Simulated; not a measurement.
NaNbO₃:
```
NaNbO3
1.0
    5.46973     0.00000     0.00000
    0.00000     7.68061     0.00000
    0.00000     0.00000     5.38148
Na Nb O
4 4 12
Direct
  0.46823   0.25000   0.99373
  0.96823   0.25000   0.50627
  0.53177   0.75000   0.00627
  0.03177   0.75000   0.49373
  0.00000   0.00000   0.00000
  0.50000   0.50000   0.50000
  0.00000   0.50000   0.00000
  0.50000   0.00000   0.50000
  0.01761   0.25000   0.07705
  0.51761   0.25000   0.42295
  0.98239   0.75000   0.92295
  0.48239   0.75000   0.57705
  0.29072   0.53977   0.20790
  0.79072   0.96023   0.29210
  0.70928   0.03977   0.79210
  0.20928   0.46023   0.70790
  0.70928   0.46023   0.79210
  0.20928   0.03977   0.70790
  0.29072   0.96023   0.20790
  0.79072   0.53977   0.29210
```

This is the LDA-relaxed structure. x, y and z are the axes in which the lattice vectors are written.

All from LDA in a plane-wave PAW code, unless another level is named. Give the band gap.

2.20 eV (smallest direct gap 2.23 eV).

What about the electron effective mass, band 1 of 2 at the edge?

0.42 along x, 0.57 along y, 0.41 along z (mₑ).

What about the weight of the valence-edge state by species (Voronoi cells)?

O 97 %.

Predict the valence-band maximum.

off the standard path, at k = (-0.104, 0.000, 0.156).

Next, the weight of the conduction-edge state by species (Voronoi cells)?

Nb 72 %, O 27 %.

Space group Pnma. The LDA relaxation kept the symmetry of its start. At this level the phase is dynamically unstable (imaginary phonons). No spin polarisation was allowed. Scalar-relativistic: spin–orbit coupling is off unless named, which matters more the heavier the elements.

Potentials: the later of the program's two PAW sets.
